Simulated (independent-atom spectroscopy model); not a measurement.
# X-ray reflectivity of Rh / PbS / WSe₂ / ZrN / GaAs

Model calculation of the specular X-ray reflectivity by Parratt recursion with Névot-Croce roughness and Henke factors; no beam divergence or background; θ is the grazing angle of incidence, not 2θ. Photon energy 10000 eV; layers from the top.

```
layer  density (g/cm³)  thickness (nm)  roughness of its top (nm)
   Rh            11.65            22.5                       0.63
  PbS             6.47            2.51                       0.14
 WSe₂              8.8            20.7                       0.82
  ZrN             6.95            36.1                       0.73
 GaAs             5.32       substrate                       0.59
```

(θ (°), log₁₀ R): (0.060, -0.01), (0.070, -0.01), (0.080, -0.01), (0.090, -0.01), (0.100, -0.01), (0.110, -0.02), (0.120, -0.02), (0.130, -0.02), (0.140, -0.02), (0.150, -0.02), (0.160, -0.02), (0.170, -0.03), (0.180, -0.03), (0.190, -0.03), (0.200, -0.03), (0.210, -0.03), (0.220, -0.04), (0.230, -0.04), (0.240, -0.04), (0.250, -0.05), (0.260, -0.05), (0.270, -0.05), (0.280, -0.06), (0.290, -0.06), (0.300, -0.07), (0.310, -0.08), (0.320, -0.09), (0.330, -0.10), (0.340, -0.11), (0.350, -0.14), (0.360, -0.17), (0.370, -0.23), (0.380, -0.35), (0.390, -0.57), (0.400, -0.87), (0.410, -1.11), (0.420, -0.91), (0.430, -0.82), (0.440, -0.86), (0.450, -0.91)

The reflectivity stays below one half from 0.38° on. Away from its ends the grid shows 1 minimum deeper than 0.02 in log₁₀ R, and log₁₀ R is -0.9 at 0.45°.
